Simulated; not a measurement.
YSiNO₂:
```yaml
crystal:
  lattice:
    - [3.57481, 0.00000, 0.00000]
    - [0.00000, 3.57481, 0.00000]
    - [0.00000, 0.00000, 3.68476]
  atoms:
    - { symbol: Y, position: [0.00000, 0.00000, 0.50000] }
    - { symbol: Si, position: [0.50000, 0.50000, 0.00000] }
    - { symbol: N, position: [0.50000, 0.50000, 0.50000] }
    - { symbol: O, position: [0.50000, 0.00000, 0.00000] }
    - { symbol: O, position: [0.00000, 0.50000, 0.00000] }
```

Relaxed with PBEsol. Independent-particle spectrum: no excitons, no local fields, no scissors shift; 0.1 eV broadening; ε₁ of the summed bands alone.

**Question.** Tabulate the dielectric function from DFT-PBEsol with PAW potentials.

**Answer.** 

```tsv
E (eV)	ε₁ xx	ε₂ xx	ε₁ zz	ε₂ zz
0.0	6.08	0.00	5.32	0.00
0.4	6.11	0.00	5.33	0.00
0.8	6.17	0.00	5.38	0.00
1.2	6.29	0.00	5.45	0.00
1.6	6.49	0.00	5.57	0.00
2.0	6.91	0.03	5.74	0.00
2.4	7.18	0.57	6.02	0.02
2.8	7.23	0.81	6.41	0.12
3.2	7.45	0.99	7.06	0.30
3.6	7.78	1.28	7.53	1.55
4.0	8.29	1.67	7.29	2.48
4.4	8.79	2.63	6.89	3.24
4.8	8.98	3.94	6.09	4.24
5.2	9.42	4.41	4.68	3.46
5.6	7.64	9.41	4.75	3.15
6.0	4.55	8.13	4.72	2.83
6.4	3.74	6.98	4.91	2.75
6.8	3.72	6.55	5.42	2.81
7.2	2.25	7.21	5.65	3.45
7.6	1.19	6.15	5.72	4.06
8.0	0.98	4.79	5.32	4.60
8.4	1.25	4.37	4.51	5.46
8.8	1.59	4.07	3.87	5.69
9.2	1.27	4.09	3.29	5.72
9.6	1.50	3.64	2.10	5.25
10.0	1.61	3.56	2.41	4.61
10.4	1.71	3.46	2.64	4.11
10.8	1.97	3.98	2.99	6.71
11.2	1.47	3.77	0.75	4.47
11.6	1.72	3.68	1.95	4.15
12.0	1.32	3.91	2.85	5.44
```

**Question.** From ε at 2.3 eV (xx: 7.17 + 0.45i), find n, k, the normal reflectivity and the absorption coefficient.

**Answer.** n = 2.68, k = 0.084, R = 21 %, α = 2kE/ħc = 20000 cm⁻¹.

With all bands, ε∞ without local fields is 6.23 (xx = yy), 5.47 (zz). DFPT, with local fields, gives 6.04 (xx = yy), 5.29 (zz).

Space group P4/mmm. The start of the workflow was typed in or built on a structure type; neither database checked (COD, Materials Project) lists it. COD files the formula under space group No. 15, 63, so this cell is another polymorph or a model. Its standing as an ambient phase is unchecked. The PBEsol relaxation kept the symmetry of its start. At this level the phase is dynamically unstable (imaginary phonons). The run is not spin-polarised. Spin–orbit coupling is left out wherever it is not named.

Potentials: the earlier of the program's two PAW sets. The files were generated under PBE; for other functionals the program regenerates the frozen cores, and for LDA and PBEsol the local potential too.
